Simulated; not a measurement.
FeP₄ in space group C222_1 (No. 20; Fe on 4b, P on 8c, P on 8c) at seven volumes, DFT-LDA with PAW potentials, shape and atoms relaxed at each. One row is withheld.

| V (Å³/atom) | P (GPa) | gap on the k-mesh (eV) |
|---|---|---|
| 12.272 | 19.17 | 0.81 |
| 12.676 | 11.70 | 0.83 |
| 13.081 | 5.38 | 0.83 |
| 13.486 | 0.00 | 0.82 |
| 13.890 | ? | ? |
| 14.295 | -8.40 | 0.77 |
| 14.699 | -11.65 | 0.72 |

Problem. Fit the shown pressures and predict the withheld one.

Solution. P = (3/2)B₀(x^(7/2) − x^(5/2))[1 + (3/4)(B′ − 4)(x − 1)] with x = (V₀/V)^(2/3). Least squares on the six rows gives V₀ = 13.486 Å³/atom, B₀ = 164 GPa, B′ = 4.50. At V = 13.890, x = 0.9805 and P = -4.53 GPa. The run itself gave -4.55 GPa.

Problem. Do the same for the gap.

Solution. A parabola in y = ln(V/V₀) gives E_g = 0.82 + (-0.5)y + (-7)y² eV; at y = 0.0295 that is 0.80 eV. The run gave 0.80 eV.

The workflow started from a Materials Project entry (that database holds measured and hypothetical structures alike); the Crystallography Open Database files this formula in space group No. 20, but the cells were not matched. Whether it is the stable phase at ambient conditions was not checked. Symmetry was held in the LDA relaxation; phonons on a q-mesh show no instability. The run is not spin-polarised.

Potentials: the later of the program's two PAW sets.
